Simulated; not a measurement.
AlAs (zinc blende, space group No. 216) under volume change, PBEsol in a plane-wave PAW code, scaled uniformly.

```
V (Å³/atom)  E − E(relaxed) (meV/atom)  P (GPa)  gap on the k-mesh (eV)
-----------  -------------------------  -------  ----------------------
20.785                            49.2     8.32                    1.17
21.470                            20.7     5.10                    1.23
22.155                             4.9     2.35                    1.29
22.840                             0.0     0.01                    1.34
23.525                             4.4    -2.00                    1.39
24.211                            16.7    -3.71                    1.44
24.896                            35.8    -5.17                    1.26
```

### Question
What does a third-order Birch–Murnaghan fit give for V₀, B₀ and B′?

### Answer
V₀ = 22.84 Å³/atom, B₀ = 72.1 GPa, B′ = 4.2.

Space group F-43m (zinc blende). The PBEsol relaxation kept the symmetry of its start. Spin–orbit coupling is left out wherever it is not named.

Potentials: the later of the program's two PAW sets.
